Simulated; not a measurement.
## Energy landscape near a ZnIr structure

Computed with DFT PBE, scalar-relativistic, plane waves, PAW.

Plane waves to 420 eV, a k mesh through Γ of 18×18×10 on the computed 2-atom cell and Gaussian smearing (0.10 eV); no spin polarisation.

Reference cell:

```yaml
crystal:
  lattice:
    - [2.77718, 0.00000, 0.00000]
    - [-1.38859, 2.40511, 0.00000]
    - [0.00000, 0.00000, 4.16386]
  atoms:
    - { symbol: Zn, position: [0.66667, 0.33333, 0.50000] }
    - { symbol: Ir, position: [0.00000, 0.00000, 0.00000] }
```

Each variant moves atoms of this cell by the vectors given, if any (Å), and then applies a symmetric strain (tensor components, Cartesian axes). The reference cell isn't relaxed at this level. Energies are per atom at zero smearing, counted from the lowest variant. Pressure is positive in compression.

1. strain (xx yy zz yz xz xy, %) 5.63 5.63 -0.37 0.00 0.00 0.00
2. strain (xx yy zz yz xz xy, %) 0.92 0.92 3.92 0.00 0.00 0.00
3. strain (xx yy zz yz xz xy, %) -1.20 -1.20 0.30 0.00 0.00 0.00

```tsv
result	ΔE (meV/atom)	P (GPa)
A	4.6	10.27
B	0.0	-6.62
C	60.0	-13.32
```

(1) Which variant gave which result?

Spin–orbit coupling is left out, which can shift energies with elements as heavy as these.

Results:

(1) A is 3, B is 2, C is 1. The pressure falls as the cell grows: from the smallest volume to the largest the variants are 3, 2, 1.

Time and hardware: 3 timed runs behind this (PBE single point; inputs of 2 atoms) took 12 to 17 s of wall time each, on one thread (processor not recorded). Launch command: `dft run input.yaml --threads 1 --pin off --max-ram 1331MiB --backend cpu --events-out ev --progress --plain --runs-dir out`. The program was a development build.
